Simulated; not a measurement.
Vacancy hop by nudged elastic band: ScZn

Input:

```yaml
crystal:
  lattice:
    - [6.709486, 0.0, 0.0]
    - [0.0, 6.709486, 0.0]
    - [0.0, 0.0, 6.709486]
  atoms:
    - { symbol: Zn, position: [0.25020754, 0.25530205, 0.2506518] }
    - { symbol: Sc, position: [-0.0025521, -0.00312777, 0.00289931] }
    - { symbol: Zn, position: [0.25276969, 0.25080292, 0.74805644] }
    - { symbol: Sc, position: [-0.00195545, 0.00225622, 0.49897893] }
    - { symbol: Zn, position: [0.25491189, 0.74718631, 0.24831516] }
    - { symbol: Sc, position: [0.00090799, 0.49710123, 0.00020036] }
    - { symbol: Zn, position: [0.2488661, 0.75398613, 0.75013009] }
    - { symbol: Sc, position: [0.00038973, 0.5000124, 0.49806635] }
    - { symbol: Zn, position: [0.74997883, 0.24438111, 0.24771373] }
    - { symbol: Sc, position: [0.49511572, 0.00205917, 0.00132319] }
    - { symbol: Sc, position: [0.50004599, -0.00453444, 0.50093036] }
    - { symbol: Zn, position: [0.75077345, 0.74967369, 0.24595741] }
    - { symbol: Sc, position: [0.4915959, 0.49650247, -0.00146956] }
    - { symbol: Zn, position: [0.74899701, 0.74932616, 0.75012761] }
    - { symbol: Sc, position: [0.5022675, 0.49665128, 0.50091146] }
kpoints:
  mp_grid: { grid: [2, 2, 2] }
magnetization:
  spin_polarized: false
scf:
  occupations: { method: cold, width: 0.15 }
hamiltonian:
  pseudopotentials: { kind: paw }
  xc: pbe
basis:
  ecutwfc: 420
neb:
  images: 5
  relax_end_points: true
  climbing: true
  f_tol: 0.05
  max_iterations: 40
  order_check: false
  final_atoms:
    - { symbol: Zn, position: [0.25020754, 0.25530205, 0.2506518] }
    - { symbol: Sc, position: [-0.0025521, -0.00312777, 0.00289931] }
    - { symbol: Zn, position: [0.7484377, 0.25042963, 0.74835783] }
    - { symbol: Sc, position: [-0.00195545, 0.00225622, 0.49897893] }
    - { symbol: Zn, position: [0.25491189, 0.74718631, 0.24831516] }
    - { symbol: Sc, position: [0.00090799, 0.49710123, 0.00020036] }
    - { symbol: Zn, position: [0.2488661, 0.75398613, 0.75013009] }
    - { symbol: Sc, position: [0.00038973, 0.5000124, 0.49806635] }
    - { symbol: Zn, position: [0.74997883, 0.24438111, 0.24771373] }
    - { symbol: Sc, position: [0.49511572, 0.00205917, 0.00132319] }
    - { symbol: Sc, position: [0.50004599, -0.00453444, 0.50093036] }
    - { symbol: Zn, position: [0.75077345, 0.74967369, 0.24595741] }
    - { symbol: Sc, position: [0.4915959, 0.49650247, -0.00146956] }
    - { symbol: Zn, position: [0.74899701, 0.74932616, 0.75012761] }
    - { symbol: Sc, position: [0.5022675, 0.49665128, 0.50091146] }
```

The command:

```bash
dft run input.yaml --threads 4 --pin off --max-ram 8192MiB --backend cpu --events-out ev --progress --plain --runs-dir out
```

Origin of the cell: a database entry, scaled a little.

The cell is 2×2×2 cells of ScZn with one Zn taken out; atom 3 (Zn) hops into the empty site, 3.33 Å away before the end points are relaxed. All atoms were shaken by about 0.02 Å first.

Output (shortened):

```
Warning: neb: disabling space-group detection — the band's intermediate images generally break the endpoint symmetry, so no spatial operation reduces the k-mesh or symmetrises the density, ex […]
Pseudopotentials: kind: paw
Pseudopotential: Zn, paw, valence charge 12, recommended cutoff 420 eV (normal), Zn.paw
Pseudopotential: Sc, paw, valence charge 11, recommended cutoff 420 eV (normal), Sc.paw
Functional definition: PBE
  exchange = pbe_x(kappa = kappa, mu = beta*pi^2/3)
  correlation = pbe_c(beta = beta)
parallel-image band execution: 4 concurrent image workers
NEB image 0
Crystal: 15 atoms, lattice volume = 302.042 Å³
Basis set: ecut = 420 eV, 5887 PW (Γ), exchange–correlation on 90×90×90 points (8 copies of the dense FFT grid, shifted against one another)
Bands: 104, of which v1, the nominal top of the filled ones, is band 86 counted from 1 (85 counted from 0)
[… 6 lines left out …]
Initial density: superposition of atomic densities (neutral atoms: chi_scale 0, normalization atom), corrected by the library's trained network
Functional: x = pbe(κ = 0.804, μ = 0.219515), c = pbe(β = 0.066725)
SCF iter   1: F=—  HF=-40323.346232 eV  Δρ=4.07e-3  dr2=1.29e-1
SCF iter   2: F=—  HF=-40323.327586 eV  S|Δr|=    0.00e0  Δρ=2.21e-3  dr2=5.66e-2
SCF iter   3: F=—  HF=-40323.319112 eV  S|Δr|=    0.00e0  Δρ=1.88e-3  dr2=1.22e-2
[… 4 lines left out …]
SCF iter   8: F=—  HF=-40323.314182 eV  S|Δr|=    0.00e0  Δρ=3.11e-5  dr2=3.30e-6
SCF iter   9: F=—  HF=-40323.314183 eV  S|Δr|=    0.00e0  Δρ=6.33e-6  dr2=1.35e-7
SCF iter  10: F=-40323.314184 eV  HF=-40323.314184 eV  S|Δr|=    0.00e0  Δρ=2.93e-6  dr2=2.02e-8
NEB iter   1: max|band force component| = 1.760e0 eV/Å  barrier→ = 3.0559 eV  barrier← = 3.0556 eV  Δτ_max = 0.2000 Å  (74 SCF iters)
NEB iter   2: max|band force component| = 3.549e-1 eV/Å  barrier→ = 2.1547 eV  barrier← = 2.1544 eV  CI = image 3  Δτ_max = 0.1454 Å  (52 SCF iters)
NEB iter   3: max|band force component| = 1.799e-1 eV/Å  barrier→ = 2.0192 eV  barrier← = 2.0188 eV  CI = image 3  Δτ_max = 0.0297 Å  (50 SCF iters)
NEB iter   4: max|band force component| = 6.438e-2 eV/Å  barrier→ = 2.0025 eV  barrier← = 2.0022 eV  CI = image 3  Δτ_max = 0.0205 Å  (35 SCF iters)
NEB iter   5: max|band force component| = 2.192e-2 eV/Å  barrier→ = 2.0007 eV  barrier← = 2.0004 eV  CI = image 3  Δτ_max = 0.0000 Å  (32 SCF iters)
--- NEB band (7 images, 5 band iterations, 243 SCF iterations, 72 more in tests of the images' electronic states and relaxations of end points) ---
  forward barrier  = 2.000713 eV
  backward barrier = 2.000358 eV
  lagrangian_above_aufbau_ev (what the smearing adds, to first order; not taken off the barriers): saddle image -0.017111 eV, end points +0.033179 and +0.038450 eV
  climbing image's point = of an order that was not read
  energies are F+E_penalty+E_count in eV, relative to image 0
  image     s (Å)  Δ vs image 0  max|band force component| (eV/Å)
      0    0.0000      0.000000                                 —
      1    0.6070      0.372150                          1.101e-2
      2    1.2139      1.400904                          1.869e-2
  *   3    1.8206      2.000713                          2.192e-2
      4    2.4260      1.403165                          1.748e-2
      5    3.0316      0.375695                          9.218e-3
      6    3.6371      0.000355                                 —
```

The converged band:

```csv
image,path over all atoms (Å),ΔF (eV),Zn x,y,z (Å)
0,0.00,0.000,1.67,1.71,4.99
1,0.61,0.372,2.14,1.68,5.02
2,1.21,1.401,2.73,1.68,5.02
3,1.82,2.001,3.35,1.68,5.02
4,2.43,1.403,3.97,1.68,5.02
5,3.03,0.376,4.56,1.68,5.02
6,3.64,0.000,5.03,1.66,5.02
```

Relaxed start, forces in eV/Å:

```xyz
15
Lattice="6.709 0.000 0.000 0.000 6.709 0.000 0.000 0.000 6.709" Properties=species:S:1:pos:R:3:forces:R:3 pbc="T T T" image=0
Zn    1.671    1.669    1.715   -0.001    0.001    0.003
Sc    0.021   -0.012    0.001    0.001   -0.002    0.005
Zn    1.674    1.706    4.993    0.001    0.003   -0.004
Sc    0.008   -0.025    3.346    0.000    0.000   -0.004
Zn    1.673    5.031    1.676   -0.001   -0.002   -0.001
Sc    0.011    3.356    0.016    0.001    0.004   -0.001
Zn    1.679    4.986    5.027   -0.001   -0.001    0.002
Sc   -0.004    3.369    3.333    0.003   -0.002    0.001
Zn    5.032    1.638    1.674    0.000   -0.001    0.001
Sc    3.326   -0.012    0.004    0.001   -0.001    0.001
Sc    3.341   -0.024    3.346   -0.001    0.002   -0.004
Zn    5.029    5.065    1.631    0.001    0.003   -0.001
Sc    3.337    3.355    0.017   -0.001    0.002   -0.003
Zn    5.025    5.027    5.067   -0.001   -0.002   -0.001
Sc    3.351    3.369    3.330   -0.002   -0.003    0.004
```

Highest image (3), forces in eV/Å:

```xyz
15
Lattice="6.709 0.000 0.000 0.000 6.709 0.000 0.000 0.000 6.709" Properties=species:S:1:pos:R:3:forces:R:3 pbc="T T T" image=3
Zn    1.687    1.671    1.676   -0.002   -0.001    0.002
Sc   -0.004    0.055   -0.062    0.000    0.000   -0.002
Zn    3.350    1.676    5.020    0.000   -0.009    0.022
Sc   -0.004    0.051    3.413    0.000    0.002   -0.002
Zn    1.384    5.027    1.671   -0.007    0.000    0.002
Sc   -0.005    3.287   -0.060    0.000    0.002   -0.003
Zn    1.687    5.027    5.032   -0.003   -0.004    0.000
Sc   -0.006    3.292    3.411    0.000   -0.001    0.000
Zn    5.014    1.670    1.678    0.002    0.001   -0.002
Sc    3.350   -0.177    0.170   -0.002    0.001   -0.002
Sc    3.350   -0.185    3.177    0.000   -0.004   -0.007
Zn    5.317    5.029    1.670    0.006   -0.003    0.004
Sc    3.351    3.521    0.174    0.000    0.003    0.000
Zn    5.013    5.024    5.033    0.003    0.003   -0.001
Sc    3.350    3.528    3.174    0.002    0.009   -0.010
```

Relaxed end, forces in eV/Å:

```xyz
15
Lattice="6.709 0.000 0.000 0.000 6.709 0.000 0.000 0.000 6.709" Properties=species:S:1:pos:R:3:forces:R:3 pbc="T T T" image=6
Zn    1.668    1.691    1.674    0.000    0.000    0.000
Sc   -0.016   -0.018    0.011   -0.002   -0.004    0.001
Zn    5.027    1.657    5.020    0.001   -0.001    0.000
Sc   -0.012   -0.022    3.338   -0.004    0.002   -0.002
Zn    1.674    5.004    1.665   -0.001   -0.003   -0.003
Sc   -0.025    3.362    0.008    0.004    0.002    0.002
Zn    1.675    5.025    5.038    0.000    0.000    0.001
Sc   -0.023    3.365    3.340    0.002    0.000   -0.001
Zn    5.031    1.664    1.684    0.001    0.003    0.003
Sc    3.359   -0.017    0.012    0.003   -0.002    0.001
Sc    3.357   -0.019    3.337    0.003   -0.003   -0.001
Zn    5.025    5.035    1.674    0.001   -0.004    0.000
Sc    3.370    3.359    0.009   -0.005    0.004    0.002
Zn    5.024    5.042    5.029   -0.002    0.007    0.000
Sc    3.366    3.364    3.340    0.000    0.001   -0.001
```

Barrier of this path: 2.00 eV forwards, 2.00 eV backwards, after 5 band iterations.

Caveats: the k mesh is coarse if the cell is a metal; a small cell with a neutral vacancy and no spin, whose shape can make like sites unlike; the cell is held at a rescaled volume, and strain moves barriers; the hop was drawn among near neighbours and need not be the easiest path; few images and a loose tolerance, and neither the top nor the ends were tested for their order.

It ran for 3.2 min on 4 threads of Arm Neoverse V2 (shared host), peak memory 1.9 GiB, from the program's own first density.
